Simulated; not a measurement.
LiTaS2 in space group P6_3/mmc (No. 194; S on 4f, Ta on 2b, Li on 2a), PBE+D3(BJ) in a plane-wave PAW code. The conduction-band minimum lies on the K–Γ line, 47 % of the way from K, with 6 equivalent valleys. Second derivatives d²E/dk² of the lowest band at one valley (eV·Å²), along Cartesian directions:

```csv
direction,d²E/dk²
[100],15.36
[010],12.74
[001],19.97
[110],11.49
[101],17.66
[011],16.36
```

Find the principal effective masses, the density-of-states mass and the conductivity mass.

Off-diagonal terms follow from H_xy = H[110] − (H_xx + H_yy)/2, and m*/mₑ = 7.620 eV·Å² over each eigenvalue: 0.38, 0.45, 0.68. One valley's DOS mass (m₁m₂m₃)^(1/3) = 0.49, conductivity mass 3/(Σ 1/mᵢ) = 0.48 mₑ.

What effective density of states Nc follows at 300 K for parabolic valleys?

Nc = 2.509e19 × 6 × (0.49)^(3/2) ≈ 5.2e19 cm⁻³.

With the computed static dielectric constant 14.0 (mean of the diagonal), estimate a hydrogenic donor's binding energy and radius.

E = 13.606 eV × 0.48/14.0² ≈ 33 meV; a = 0.529 Å × ε/m* ≈ 15 Å. Semilocal masses tend to be too small where the gap is.

The cell is a constructed one: a structure type filled with these elements; the Crystallography Open Database copy checked does not list it. Its standing as an ambient phase is unchecked. The PBE+D3(BJ) relaxation kept the symmetry of its start; of distortions, only those at the zone centre were tested. No spin polarisation was allowed. Scalar-relativistic: spin–orbit coupling is off unless named, which matters more the heavier the elements.

Potentials: the later of the program's two PAW sets.
